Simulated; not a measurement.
Here is the system:

LiV$_{2}$O$_{5}$:
```yaml
crystal:
  lattice:
    - [3.56646, 0.00000, 0.00000]
    - [0.00000, 11.21885, 0.00000]
    - [0.00000, 0.00000, 4.54365]
  atoms:
    - { symbol: Li, position: [0.00000, 0.50000, 0.76939] }
    - { symbol: Li, position: [0.50000, 0.00000, 0.23061] }
    - { symbol: V, position: [0.50000, 0.65202, 0.38126] }
    - { symbol: V, position: [0.50000, 0.34798, 0.38126] }
    - { symbol: V, position: [0.00000, 0.84798, 0.61874] }
    - { symbol: V, position: [0.00000, 0.15202, 0.61874] }
    - { symbol: O, position: [0.50000, 0.63597, 0.03123] }
    - { symbol: O, position: [0.50000, 0.36403, 0.03123] }
    - { symbol: O, position: [0.00000, 0.86403, 0.96877] }
    - { symbol: O, position: [0.00000, 0.13597, 0.96877] }
    - { symbol: O, position: [0.00000, 0.00000, 0.48360] }
    - { symbol: O, position: [0.50000, 0.50000, 0.51640] }
    - { symbol: O, position: [0.50000, 0.82346, 0.48383] }
    - { symbol: O, position: [0.50000, 0.17654, 0.48383] }
    - { symbol: O, position: [0.00000, 0.67654, 0.51617] }
    - { symbol: O, position: [0.00000, 0.32346, 0.51617] }
```
The run is spin-polarised.

This is the r²SCAN+D4-relaxed structure.

Question: All from the unnamed program at the r²SCAN+D4 level (PAW), unless another level is named. Give the magnetic order.

Answer: ferromagnetic.

Question: And the Bader charges?

Answer: Li +0.93, V +2.21, O -1.20 to -0.90 e.

Space group Pmmn. The workflow started from a Materials Project entry (that database holds measured and hypothetical structures alike); the Crystallography Open Database copy checked does not list it. COD files the formula under space group No. 62, 63, so this cell is another polymorph or a model. Whether it is the stable phase at ambient conditions was not checked. The r²SCAN+D4 relaxation kept the symmetry of its start; its stability against distortions is not shown here. The final state is ferromagnetic, chosen from 3 collinear starts compared on coarse meshes (ties went to the first, and starts can fall back to one state), not a proven ground state; orders that need a larger cell were not tried. Other orbital occupations within this spin state were not tried. No Hubbard U is applied.

Potentials: the later of the program's two PAW sets.
